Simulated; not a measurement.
SnSeS as a host for Mg

Level of theory: DFT PBE+D3(BJ), scalar-relativistic, plane waves, PAW.

Plane waves to 420 eV, a k mesh through Γ of 6×6×4 on the computed 3-atom cell and Gaussian smearing (0.02 eV); no spin polarisation for the host; each changed cell takes a mesh and smearing chosen by its own gap and starts from the host's moments or customary ones, or runs without spin. Cells and atoms are relaxed to the nearest stationary point that keeps the symmetry of their start (forces under 0.02 to 0.04 eV/Å, stress under 0.1 to 0.2 GPa); energies are at zero smearing, without zero-point or thermal terms.

Relaxed host (gap on the mesh 0.97 eV):

```xyz
3
Lattice="3.7554 0.0000 0.0000 -1.8777 3.2523 0.0000 0.0000 0.0000 5.9053" Properties=species:S:1:pos:R:3 pbc="T T T"
Sn    0.0000    2.1682    0.0481
Se    0.0000    0.0000    4.3474
S     1.8777    1.0841    1.5099
```

Cases: (1) 1 Mg in a 1×1×1 repeat of the cell, at (0.333 0.667 0.500) in fractions of that repeat, 2.58 Å from the nearest atom of the relaxed host; (2) 1 Mg in a 2×2×1 repeat of the cell, at (0.167 0.333 0.500) in fractions of that repeat, 2.58 Å from the nearest atom of the relaxed host.

The table gives the energy per Mg taken from Mg metal (negative: uptake is favourable), the mean voltage, the swelling and the final surroundings.

```json
{"case": "1", "formula": "MgSnSeS", "energy per Mg (eV)": "-2.22", "mean voltage (V)": "1.11", "ΔV (%)": "+24.5", "principal strains (%)": "+15.2 +4.0 +4.0", "nearest host atoms of the first Mg": "6 (SSe) from 2.59 Å", "gap (eV)": "0.19"}
{"case": "2", "formula": "MgSn4Se4S4", "energy per Mg (eV)": "-1.50", "mean voltage (V)": "0.75", "ΔV (%)": "+7.0", "principal strains (%)": "+5.7 +0.6 +0.6", "nearest host atoms of the first Mg": "6 (SSe) from 2.60 Å", "gap (eV)": "0"}
```

Each ion keeps what symmetry its start has, so a lower place off a symmetric site can be missed, above all for H.

Voltages count 2 electrons per Mg and hold for the ions inside the host, not for its break-up into other phases.

Relaxed structure of case 1, the lowest per ion:

```
Sn Se S Mg
1.0
     3.90390    0.00000    0.00000
    -1.95195    3.38088    0.00000
     0.00000    0.00000    6.80427
Sn Se S Mg
1 1 1 1
Direct
  0.33333 0.66667 0.00043
  0.00000 0.00000 0.72501
  0.66667 0.33333 0.29343
  0.33333 0.66667 0.48113
```

An atom lies near a switch of its D3 coefficient C6 between reference coordination numbers, so the dispersion energy changes steeply there and can make or shift the minimum.

Cost: 3 runs of about 9.8 core-minutes in all, on Arm Neoverse V2 (shared hosts).